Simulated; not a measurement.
Compressing NaPt2

All numbers below come from DFT r2SCAN, scalar-relativistic, plane waves, PAW. Settings: 500 eV cutoff, 8×8×8 k-mesh, Gaussian smearing of 0.10 eV, no spin polarisation.

Starting point, cell and atoms relaxed:

```yaml
crystal:
  lattice:
    - [0.00000, 3.75373, 3.75373]
    - [3.75373, 0.00000, 3.75373]
    - [3.75373, 3.75373, 0.00000]
  atoms:
    - { symbol: Na, position: [0.75000, 0.75000, 0.75000] }
    - { symbol: Na, position: [0.50000, 0.50000, 0.50000] }
    - { symbol: Pt, position: [0.12500, 0.12500, 0.12500] }
    - { symbol: Pt, position: [0.62500, 0.12500, 0.12500] }
    - { symbol: Pt, position: [0.12500, 0.12500, 0.62500] }
    - { symbol: Pt, position: [0.12500, 0.62500, 0.12500] }
```

Cell and atoms are relaxed at each pressure within the symmetry of the start, at zero temperature, so transitions that lower the symmetry aren't seen. The k-mesh given is that at zero pressure and may differ at others. a, b and c are the lengths of the cell vectors above.

Spin–orbit coupling is left out, which can shift energies with elements as heavy as these.

```csv
P (GPa),V (Å³/atom),V/V0,a (Å),b (Å),c (Å)
-1,17.76,1.007,5.321,5.321,5.321
0,17.63,1.000,5.309,5.309,5.309
1,17.50,0.993,5.296,5.296,5.296
4,17.16,0.973,5.261,5.261,5.261
12,16.41,0.930,5.183,5.183,5.183
25,15.49,0.879,5.085,5.085,5.085
50,14.28,0.810,4.948,4.948,4.948
90,13.03,0.739,4.800,4.800,4.800
```

Problem. What bulk modulus and pressure derivative fit these points?

Solution. A third-order Birch–Murnaghan fit gives B0 = 140 GPa and B0' = 5.0.

Cost: 8 of the runs behind this (inputs of 6 atoms) needed 72 s to 2.1 min of wall time each (median 76 s), on one thread of Arm Neoverse V1 or Arm Neoverse V2. Among them: r2SCAN cell relaxation, 72 s. Launch command: `dft run input.yaml --threads 1 --pin off --max-ram 2560MiB --backend cpu --events-out ev --progress --plain --runs-dir out`. The hosts were shared with other jobs. The program was a development build.
